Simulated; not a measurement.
# Y3Th

Computed with an electronic-structure code (plane waves, PAW, 420 eV cutoff): PBEsol, scalar-relativistic, no spin polarisation, Γ-centred 10×10×10 mesh, 0.05 eV Gaussian smearing. The datasets are the program's generated set soft_2.

Space group I4/mmm (No. 139). a = 5.047 Å, b = 5.047 Å, c = 9.800 Å, α = 90.00°, β = 90.00°, γ = 90.00°
```json
{"atom": "Th", "site": "2a", "symmetry": "4/mmm", "x": "0.0000", "y": "0.0000", "z": "0.0000"}
{"atom": "Y", "site": "4d", "symmetry": "-4m2", "x": "0.0000", "y": "0.5000", "z": "0.2500"}
{"atom": "Y", "site": "2b", "symmetry": "4/mmm", "x": "0.5000", "y": "0.5000", "z": "0.0000"}
```

The chain of runs began from a structure of the Materials Project database, expanded in volume; all values here are this work's own. Such entries can be computed or ordered models and not known phases.

At this volume the pressure is -0.52 GPa; it isn't quite the equilibrium of this level of theory.

The run used a cell of 4 atoms; the mesh refers to it.

```json
{
 "Volume": "31.20 Å³/atom"
}
```

Problem. Estimate the f electrons (orthogonalised atomic orbitals) at this level of theory (PBEsol).

Solution. Th 0.31.

Problem. What does PBEsol give for the band gap?

Solution. zero (metallic).

The calculation's cell holds 45 valence electrons, an odd number. Without magnetic order each band takes two, so one stays part-filled and the crystal must be a metal. (Only strong correlation, outside this picture, could make a Mott insulator of it.)

Scalar-relativistic only: spin–orbit splittings of the heavy atoms' levels are missing.

Run time: the PBEsol single point behind this (4 atoms in its input) took 45 s of wall time on 4 threads (processor not recorded). Command: `dft run input.yaml --threads 4 --pin off --max-ram 4096MiB --backend cpu --events-out ev --progress --plain --runs-dir out`. The program was a development build.
